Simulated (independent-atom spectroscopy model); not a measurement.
## X-ray fluorescence of CuBH₄ClO₄

Material: CuBH₄ClO₄, density 2.67 g/cm³ (from a DFT-relaxed cell). Calculated with the Sherman equation for a thick sample under monochromatic light: primary fluorescence only, ideal detector. Only a fixed set of main lines is modelled (Kα, Kβ; from Sc Lℓ, Lη, Lα, Lβ1-4,6,15, Lγ1-3; from Gd Mα and Mβ, which are rough), and Siegbahn partners within 80 eV are merged at their weighted mean. Lines under 1 keV or 0.3 % are left out.

Conditions: 8.048 keV photons, incidence 30°, take-off 60° from the surface.

```
energy (keV)  assignment  relative intensity  depth (μm)
       2.622    Cl Kα1,2               100.0         5.2
       2.816    Cl Kβ1,3                 9.5         6.2
```

The depth is the 1/e sampling depth of each line in this geometry.

No peak is listed for Cu, B, H, O: its lines are not excited, lie outside the range or fall under the cut.
